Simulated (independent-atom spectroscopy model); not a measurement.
# Ion backscattering of PrSiPt

Material: PrSiPt, density 9.302 g/cm³ (from a DFT-relaxed cell). Simulated ion backscattering from a thin film (Rutherford cross sections with L'Ecuyer screening, mean atomic weights, no energy loss or resonances); ideal resolution, and atoms about as light as the ion give no peak.

Conditions: 2 MeV ⁴He ions, scattering angle 120°.

```
energy (keV)  assignment  relative intensity  kinematic factor  cross section (b/sr)
        1300          Si                 3.2            0.6500                 0.440
        1837          Pr                57.5            0.9183                  7.92
        1881          Pt               100.0            0.9403                  13.8
```

**Question.** How do the shares of the listed intensity compare with the atomic fractions?

**Answer.** Pt: 62.2 % of the intensity, 33.3 % of the atoms; Pr: 35.8 % of the intensity, 33.3 % of the atoms; Si: 2.0 % of the intensity, 33.3 % of the atoms. The Rutherford cross section grows roughly as Z².
